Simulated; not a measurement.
### Question
HfSiO4 in space group I4_1/amd (No. 141; Hf on 4a, Si on 4b, O on 16h) is relaxed with the unnamed program at the r²SCAN level (PAW). What lattice parameters of the conventional cell result?

### Answer
a = 6.582 Å, c = 5.972 Å.

### Question
Give the free coordinates with the occupied sites.

### Answer
In one choice of origin and axes:

| atom | site | symmetry | x | y | z |
|---|---|---|---|---|---|
| Hf | 4a | -4m2 | 0.0000 | 0.0000 | 0.0000 |
| Si | 4b | -4m2 | 0.0000 | 0.0000 | 0.5000 |
| O | 16h | .m. | 0.3154 | 0.0000 | 0.0699 |

### Question
Is it a metal or does it have a gap at this level?

### Answer
A gap of 6.00 eV, indirect.

The cell was relaxed with r²SCAN under the symmetry of its start. The run is not spin-polarised. Spin–orbit coupling is left out wherever it is not named.

Potentials: the later of the program's two PAW sets.
